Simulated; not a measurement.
AlAs (zinc blende, F-43m) at seven volumes, DFT-LDA with PAW potentials, scaled uniformly. One row is withheld.

```
V (Å³/atom)  P (GPa)
-----------  -------
20.287          8.69
20.955             ?
21.624          2.46
22.293          0.00
22.962         -2.09
23.631         -3.88
24.299         -5.40
```

Fit the shown pressures and predict the withheld one.

P = (3/2)B₀(x^(7/2) − x^(5/2))[1 + (3/4)(B′ − 4)(x − 1)] with x = (V₀/V)^(2/3). Least squares on the six rows gives V₀ = 22.294 Å³/atom, B₀ = 75.3 GPa, B′ = 4.26. At V = 20.955, x = 1.0422 and P = 5.32 GPa. The run itself gave 5.33 GPa.

The LDA relaxation kept the symmetry of its start; phonons on a q-mesh show no instability.

Potentials: the earlier of the program's two PAW sets. The files were generated under PBE; for other functionals the program regenerates the frozen cores, and for LDA and PBEsol the local potential too.
